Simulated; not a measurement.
## AcTe in the rocksalt structure

Level of theory: DFT, PBEsol, scalar-relativistic, no spin polarisation; plane waves to 600 eV with PAW datasets, 8×8×8 k-mesh, Gaussian smearing of 0.05 eV; PAW files: the program's generated set soft_2.

```yaml
crystal:
  lattice:
    - [0.00000, 3.30050, 3.30050]
    - [3.30050, 0.00000, 3.30050]
    - [3.30050, 3.30050, 0.00000]
  atoms:
    - { symbol: Ac, position: [0.50000, 0.50000, 0.50000] }
    - { symbol: Te, position: [0.00000, 0.00000, 0.00000] }
```

This is a trial structure made by placing the elements on a prototype's sites, so it needn't be the stable form.

The cell above was scaled in volume, its shape and atoms being fixed by the lattice's symmetry. Energies are counted from the cell above.

The cell is relaxed to zero pressure at this level.

| V (Å³/atom) | ΔE (meV/atom) | P (GPa) |
| --- | --- | --- |
| 34.52 | ? | ? |
| 35.23 | 2.7 | 1.2 |
| 35.95 | 0.0 | 0.0 |
| 36.67 | 2.6 | -1.1 |
| 37.39 | 9.9 | -2.1 |

(1) Fill in the withheld row.

(2) What do the points give for the equilibrium volume, the bulk modulus and its pressure derivative (third-order Birch–Murnaghan)?

Answers:

(1) ΔE (meV/atom): 11.4, P (GPa): 2.6.

(2) V0 = 35.95 Å³/atom, B0 = 59 GPa, B0′ = 4.6.

B0·V0 = 59.0 GPa × 35.95 Å³ = 13.23 eV/atom sets the scale: near the minimum ΔE ≈ ½ B0 V0 x², with x = V/V0 − 1, and a pressure of 0.6 GPa squeezes the volume by about 1 %. At the ends of the curve: x = −4.0 % predicts 10.6 meV/atom and the run gives 11.4; x = +4.0 % predicts 10.6 meV/atom and the run gives 9.9. The curve is steeper than the parabola on the compressed side and flatter on the expanded side: the bulk modulus rises with pressure.

No spin–orbit coupling, a notable omission for heavy elements. The cell is a metal with an odd number of electrons, and spin polarisation wasn't tried.

Cost: 5 of the runs behind this (PBEsol single point; inputs of 2 atoms) needed 1.7 to 6.7 s of wall time each (median 1.8 s), on 4 threads of Arm Neoverse V1. Launch command: `dft run input.yaml --threads 4 --pin off --max-ram 4096MiB --backend cpu --events-out ev --progress --plain --runs-dir out`. The hosts were shared, so the times are rough. The program was a development build.
